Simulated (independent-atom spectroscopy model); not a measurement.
Ca₃AlSb₃: electron backscattering and penetration

Material: Ca₃AlSb₃, density 4.067 g/cm³ (from a DFT-relaxed cell). Monte Carlo simulation with 6000 electron tracks, free-atom Dirac elastic cross sections and the Joy-Luo stopping power; no straggling, secondaries or channelling.

Input settings:

```yaml
task: "sem"
elements: ["Ca", "Al", "Sb"]
counts: [3, 1, 3]
density: 4.067   # g/cm^3
beam_energy: [10, 20, 30]   # keV
tilt: 0   # deg
```

Beam tilt 0° from the normal.

```
beam (keV)  backscatter coefficient  mean exit energy / beam energy  depth holding 99 % of tracks (nm)  median deposition depth (nm)  radius holding 90 % of exits (nm)
        10                     0.34                            0.71                                760                           230                                410
        20                     0.35                            0.72                               2300                           700                               1300
        30                     0.35                            0.72                               4500                          1400                               2500
```

Run: 1.8 s of CPU time on 1 thread of Intel(R) Xeon(R) Processor @ 2.60GHz (shared host), peak memory 0.87 GiB.
